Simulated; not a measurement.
Values for one crystal, relaxed and computed with DFT-r²SCAN with PAW potentials; other levels are named.

- Volume per atom = 15.41 Å³
- Electronic character = metallic (no gap)
- Density of states at the Fermi level = 0.60 states/eV per atom (mean over ±0.08 eV)
- Formation energy from the elements (no fitted shifts) = -0.52 eV/atom

### Question
Pick the material that matches.
A. GaAu, Pnma (Ga on 4c, Au on 4c)
B. AlCo, nearly CsCl type
C. ZrGaCo, P-62m (Zr on 3g, Ga on 3f, Co on 2c, Co on 1b)
D. EuGa2, Imma (Eu on 4e, Ga on 8h)

### Answer
C, ZrGaCo, P-62m (Zr on 3g, Ga on 3f, Co on 2c, Co on 1b)

The first step of the workflow began from a Materials Project structure, measured or hypothetical; the Crystallography Open Database copy checked does not list it. Whether it is the stable phase at ambient conditions was not checked. The cell keeps a stress of up to 0.3 GPa. Symmetry was held in the r²SCAN relaxation, as lowered by the spin order; whether a distortion lowers the energy is not shown. Magnetic state: ferrimagnetic, the only order run, not a proven ground state. The program gave a warning on the electronic state, which may not be the lowest. The references are the lowest solids computed at this level, not always the standard phases. Scalar-relativistic: spin–orbit coupling is off unless named, which matters more the heavier the elements.

Potentials: the later of the program's two PAW sets.
